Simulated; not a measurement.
AgI:
```
CELL_PARAMETERS angstrom
      4.65026     0.00000     0.00000
     -2.32513     4.02724     0.00000
      0.00000     0.00000     7.59545
ATOMIC_POSITIONS crystal
  Ag 0.33333 0.66667 0.00238
  Ag 0.66667 0.33333 0.50238
  I  0.33333 0.66667 0.37752
  I  0.66667 0.33333 0.87752
```

Relaxed with r²SCAN. Special points in fractions of this cell's reciprocal vectors: Γ (0.000, 0.000, 0.000); M (0.500, 0.000, 0.000); K (0.333, 0.333, 0.000); A (0.000, 0.000, 0.500); L (0.500, 0.000, 0.500); H (0.333, 0.333, 0.500).

**Question.** List the band energies nearest the valence-band maximum at these points for DFT-r²SCAN with PAW potentials.

**Answer.** In eV from the valence-band maximum; about four levels below and three above (degenerate sets whole), none deeper than 8.9 eV; points with the same levels are listed once.

```json
[
 {"k": "Γ", "below": "-0.67 -0.67 -0.06 0.00 0.00", "above": "1.86 3.12 6.33 6.33"},
 {"k": "M", "below": "-2.09 -1.70 -0.97 -0.68", "above": "3.79 4.01 5.17"},
 {"k": "K", "below": "-2.44 -1.45 -1.45 -1.25", "above": "4.76 4.93 4.93"},
 {"k": "A", "below": "-0.35 -0.35 -0.35 -0.35", "above": "3.12 3.12 6.06 6.06"},
 {"k": "L", "below": "-1.18 -1.18 -1.17 -1.17", "above": "3.71 3.71 5.31 5.31"},
 {"k": "H", "below": "-1.84 -1.84 -1.07 -1.07", "above": "4.41 4.41 6.02 6.02"}
]
```

Space group P6_3mc (wurtzite). Symmetry was held in the r²SCAN relaxation; of distortions, only those at the zone centre were tested. No spin polarisation was allowed. Scalar-relativistic: spin–orbit coupling is off unless named, which matters more the heavier the elements.

Potentials: the earlier of the program's two PAW sets.
